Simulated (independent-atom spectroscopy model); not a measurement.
Ion backscattering of NaDy₃Ti₂Sb₂O₁₄

Material: NaDy₃Ti₂Sb₂O₁₄, density 6.525 g/cm³ (from a DFT-relaxed cell). Calculated for a thin film: kinematic factor at the mean atomic weight, Rutherford cross section in the laboratory frame with L'Ecuyer screening, area = atoms × cross section. Energy loss, isotope splitting and nuclear resonances are left out, resolution is ideal, and atoms about as light as the ion give no peak.

Input settings:

```yaml
task: "rbs"
elements: ["Na", "Dy", "Ti", "Sb", "O"]
counts: [1, 3, 2, 2, 14]
density: 6.525   # g/cm^3
ion: "He"
ion_energy: 1.5   # MeV
scattering_angle: 170   # deg
```

Conditions: 1.5 MeV ⁴He ions, scattering angle 170°.

```csv
energy (keV),assignment,relative intensity,kinematic factor,cross section (b/sr)
544,O,6.1,0.3625,0.132
746,Na,0.89,0.4974,0.266
1075,Ti,7.4,0.7170,1.11
1316,Sb,40.0,0.8776,5.99
1360,Dy,100.0,0.9068,10.0
```
